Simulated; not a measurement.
**Does relaxation matter for the field gradients of GaN with Au replacing Ga?**

Start: a supercell of GaN (wurtzite type, P6_3mc) built from an entry of the Crystallography Open Database (COD) (the entry's cell lengths or inner coordinates differ somewhat from later room-temperature determinations), with all atoms left at the host's positions.

Space group P3m1 (No. 156); a = 6.3600, c = 10.3320 Å, γ = 120.00°.

| site | Wyckoff | site symmetry | x | y | z |
| --- | --- | --- | --- | --- | --- |
| Au | 1a | 3m. | 0.0000 | 0.0000 | 0.0000 |
| Ga2 | 1a | 3m. | 0.0000 | 0.0000 | 0.5000 |
| Ga3 | 3d | .m. | 0.0000 | 0.5000 | 0.0000 |
| Ga4 | 3d | .m. | 0.0000 | 0.5000 | 0.5000 |
| Ga9 | 3d | .m. | 0.1667 | 0.8333 | 0.2500 |
| Ga10 | 3d | .m. | 0.1667 | 0.8333 | 0.7500 |
| Ga15 | 1c | 3m. | 0.6667 | 0.3333 | 0.2500 |
| Ga16 | 1c | 3m. | 0.6667 | 0.3333 | 0.7500 |
| N17 | 1a | 3m. | 0.0000 | 0.0000 | 0.1875 |
| N18 | 1a | 3m. | 0.0000 | 0.0000 | 0.6875 |
| N19 | 3d | .m. | 0.0000 | 0.5000 | 0.1875 |
| N20 | 3d | .m. | 0.0000 | 0.5000 | 0.6875 |
| N25 | 3d | .m. | 0.1667 | 0.8333 | 0.4375 |
| N26 | 3d | .m. | 0.1667 | 0.8333 | 0.9375 |
| N31 | 1c | 3m. | 0.6667 | 0.3333 | 0.4375 |
| N32 | 1c | 3m. | 0.6667 | 0.3333 | 0.9375 |

One atom of each set is listed.

Computed with an electronic-structure code: DFT, PBE, plane waves and PAW, scalar-relativistic, 420 eV cutoff, Γ-centred 4×4×2 k-points, Fermi–Dirac smearing 0.01 eV.

The largest force at the start is 4.5 eV/Å. Relaxing the ions at fixed cell moves them by 0.327 Å at most (atom 17, N) and 0.087 Å rms.

```
site  moved (Å)                   first shell before                    first shell after  V_zz before (10²¹ V/m²)  η before
  Au      0.160                   4 N at 1.94–1.95 Å                   4 N at 2.10–2.15 Å                    -5.73      0.00
 Ga2      0.049                   4 N at 1.94–1.95 Å                   4 N at 1.94–1.96 Å                    -0.27      0.00
 Ga3      0.011                   4 N at 1.94–1.95 Å                   4 N at 1.93–1.94 Å                     1.65      0.52
 Ga9      0.052                   4 N at 1.94–1.95 Å                   4 N at 1.90–1.94 Å                    -0.58      0.70
Ga16      0.009                   4 N at 1.94–1.95 Å                   4 N at 1.93–1.95 Å                    -0.28      0.00
 N17      0.327       1 Au at 1.94 Å, 3 Ga at 1.95 Å       3 Ga at 1.90 Å, 1 Au at 2.10 Å                     1.59      0.00
 N19      0.007                  4 Ga at 1.94–1.95 Å                  4 Ga at 1.94–1.95 Å                    -0.13      0.38
 N20      0.026                  4 Ga at 1.94–1.95 Å                  4 Ga at 1.92–1.94 Å                     0.16      0.77
 N25      0.045                  4 Ga at 1.94–1.95 Å                  4 Ga at 1.93–1.94 Å                     0.21      0.01
 N26      0.154  3 Ga at 1.94–1.95 Å, 1 Au at 1.95 Å  3 Ga at 1.92–1.93 Å, 1 Au at 2.15 Å                     2.35      0.24
```

Task: How do the gradients change?

Result: 

```csv
site,V_zz after,η after,change of V_zz
Au,-42.6,0.00,-36.91
Ga2,1.77,0.00,+2.04
Ga3,2.52,0.96,+0.87
Ga9,-2.34,0.12,-1.76
Ga16,0.81,0.00,+1.09
N17,-1.14,0.00,-2.73
N19,0.43,0.20,–
N20,-0.52,0.26,–
N25,-0.76,0.10,-0.97
N26,4.51,0.26,+2.16
```

The largest change of V_zz along a kept axis is on Au, from -5.73 to -42.6. Small gradients that grow severalfold: Ga2 (-0.27 to 1.77). Where |V_zz| stays above 0.1 and the axes keep their order, η moves most on Ga9, from 0.70 to 0.12. On Ga4 (not in the table) V_xx and V_yy change places (or their axes turn by over 50°), so the two values of η hide a larger change. V_zz changes sign on N17 (same axis), Ga16 (same axis), Ga2 (same axis), N25 (axis turned by 25°). On N20, N19 the largest principal value lies along another axis in the second run, so the two V_zz can't be compared directly. The table leaves out 6 of the 16 sites, with |V_zz| up to 1.40; their tensors move by 0.94 at most along any direction. The statements above cover all sites. The host's own positions weren't relaxed first, so part of the change far from the defect can be the host's relaxation.

The run isn't spin-polarised, and a state with spin may lie lower. The defect repeats with the cell of 32 atoms, so it feels its images: sites between two images don't show the values beside a lone defect, and zeros or small values of η there can come from the images' arrangement. Ga and N carry a gradient in the pure host already, so the values there aren't the defect's effect alone. The defect cell has no gap above 0.1 eV on its mesh, so the values can hang on the smearing and the k-mesh. Spin–orbit coupling is left out, which by the program's warning shifts gradients at and beside heavy atoms such as Au by some per cent, and by up to a factor of two.
Before: The cell keeps the host's lattice, where the PBE pressure is 13 GPa. The neighbours have not yet relaxed around the defect (largest force 4.5 eV/Å), so the values at and beside it are those of a strained start, not of the defect in a real crystal.
After: The relaxation keeps the site symmetry 3m of the start, so the impurity can move only along its axis; a distortion that would localise the partly filled state isn't explored. The cell keeps the host's lattice, where the PBE pressure is 11 GPa.

Cost: of two timed runs behind this (inputs of 32 atoms), the shorter needed 71 s of wall time and the longer 4.9 min, on one thread of Intel Xeon Platinum 8259CL (Skylake/Cascade Lake). Launch command: `dft run input.yaml --threads 1 --pin off --max-ram 3072MiB --backend cpu --events-out ev --progress --plain --runs-dir out`. The machines were shared, so the times are rough. The program was a development build.
